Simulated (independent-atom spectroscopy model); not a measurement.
Simulated: specular X-ray reflectivity by Parratt recursion with Névot-Croce roughness and Henke factors; no beam divergence or background; θ is the grazing angle of incidence, not 2θ. Photon energy 8047.8 eV (λ = 1.5406 Å).

Task: A film of VO₂ lies on SrTiO₃ (density 5.12 g/cm³, roughness 0.11 nm). What thickness, density and surface roughness give this curve?

| θ (°) | log₁₀ R |
| --- | --- |
| 0.1 | -0.02 |
| 0.15 | -0.03 |
| 0.2 | -0.05 |
| 0.25 | -0.09 |
| 0.3 | -0.35 |
| 0.35 | -1.22 |
| 0.4 | -1.32 |
| 0.45 | -1.75 |
| 0.5 | -2.35 |
| 0.55 | -2.51 |
| 0.6 | -2.39 |
| 0.65 | -2.46 |
| 0.7 | -2.73 |
| 0.75 | -3.17 |
| 0.8 | -3.43 |
| 0.85 | -3.26 |
| 0.9 | -3.19 |
| 0.95 | -3.31 |
| 1 | -3.65 |
| 1.05 | -4.12 |
| 1.1 | -4.10 |
| 1.15 | -3.87 |
| 1.2 | -3.83 |
| 1.25 | -4.01 |
| 1.3 | -4.43 |
| 1.35 | -4.95 |
| 1.4 | -4.66 |
| 1.45 | -4.40 |
| 1.5 | -4.39 |
| 1.55 | -4.63 |
| 1.6 | -5.19 |
| 1.65 | -5.78 |
| 1.7 | -5.14 |
| 1.75 | -4.88 |
| 1.8 | -4.91 |
| 1.85 | -5.21 |
| 1.9 | -6.00 |
| 1.95 | -6.44 |
| 2 | -5.55 |
| 2.05 | -5.33 |
| 2.1 | -5.39 |
| 2.15 | -5.74 |
| 2.2 | -6.70 |
| 2.25 | -6.57 |
| 2.3 | -5.90 |
| 2.35 | -5.73 |
| 2.4 | -5.83 |
| 2.45 | -6.19 |
| 2.5 | -6.83 |
| 2.55 | -6.59 |

Result: The curve was made with thickness 15 nm, density 3.97 g/cm³ and roughness 0.58 nm. In a fit the fringe spacing fixes the thickness, the fringe contrast the density (the film is lighter than the substrate, whose critical angle can dominate), and the decay at high angle the roughness. Three successive clear minima on this grid, from 1.95° to 2.5°, give λ/(2Δsin θ) ≈ 16 nm without a refraction correction.
